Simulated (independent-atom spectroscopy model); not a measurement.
Calculated: refractive index n = 1 − δ + i β from Henke atomic scattering factors, independent atoms; the tables cover 30 eV to 30 keV.

The intended calculation: Sr₆Sn₂NO, density 4.635 g/cm³, photon energy 929.7 eV.

Q: This was typed. What does the program do?

```yaml
formula: SrSnN2O6
density: 4.635   # g/cm3
photon_energy: 929.7   # eV
```

A: It runs and returns δ = 8.783e-04, β = 3.237e-04. The atom counts were typed in reverse order, SrSnN₂O₆ for Sr₆Sn₂NO. The sound input gives δ = 7.652e-04 and β = 2.878e-04.
